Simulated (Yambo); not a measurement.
Yambo run on a free-standing CdCl₂ monolayer (symmetry P-3m1, slab cell 15.9 Å high). The wavefunctions are norm-conserving PBEsol (Quantum ESPRESSO, 102 Ry, with spin-orbit coupling) ones on a 6×6×1 mesh (34 occupied bands); a = 3.816 Å, b = 3.816 Å, c = 15.900 Å, α = 90.00°, β = 90.00°, γ = 120.00°.

Yambo input:

```
rim_cut
gw0
dyson
el_el_corr
HF_and_locXC
ppa
em1d
rim_w
RandQpts= 1000000
RandGvec= 2 Ry
CUTGeo= "slab z"
EXXRLvcs= 102 Ry
VXCRLvcs= 408 Ry
Chimod= "HARTREE"
% BndsRnXp
 9 | 72 |
%
NGsBlkXp= 5 Ry
% LongDrXp
 1.0 | 1.0 | 0.0 |
%
RandGvecW= 961 mRy
PPAPntXp= 27.2114 eV
% GbndRnge
 1 | 72 |
%
GTermKind= "BG"
DysSolver= "n"
ExtendOut
% QPkrange
 1 | 1 | 34 | 35 |
%
```

k points by index: 1 = Γ.

The o-*.qp file then holds:

```
#    K-point    Band    Eo [eV]    E [eV]    E-Eo [eV]    Vxc [eV]    Vnlxc [eV]    Sc|Eo [eV]    Sc|E [eV]    dSc/dw|Eo [eV]    Re(Z)    Im(Z)
#
    1    34    0.000000    -1.404261    -1.404261    -16.15468    -20.45049    2.563997    2.891556    -6.346528    0.810875    -0.001649
    1    35    3.978119    5.910164    1.932045    -11.69845    -7.495643    -1.951033    -2.270758    -4.502811    0.858017    -0.001252
```
(The two width columns are left out.) Convergence of these settings isn't established.

Geometry relaxed with PBEsol.

This is a model layer cut from the bulk structure; whether it is stable on its own was not checked.
